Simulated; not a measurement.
With DFT-LDA with PAW potentials, Li in the hcp (Mg type) structure (P6_3/mmc) relaxes to a = 2.991 Å, c = 4.895 Å. Li has 12 nearest neighbours from 2.99 Å (anticuboctahedral).

Electronic character: metallic (no gap).

The workflow started from a Materials Project entry (that database holds measured and hypothetical structures alike); the Crystallography Open Database files this formula in space group No. 194, but the cells were not matched. It is not the phase usual at ambient conditions (space group No. 229). The cell was relaxed with LDA under the symmetry of its start; its stability against distortions is not shown here. Axis ratios of metals converge slowly with the k-mesh, so a and c are less sure than the volume.

Potentials: the later of the program's two PAW sets.
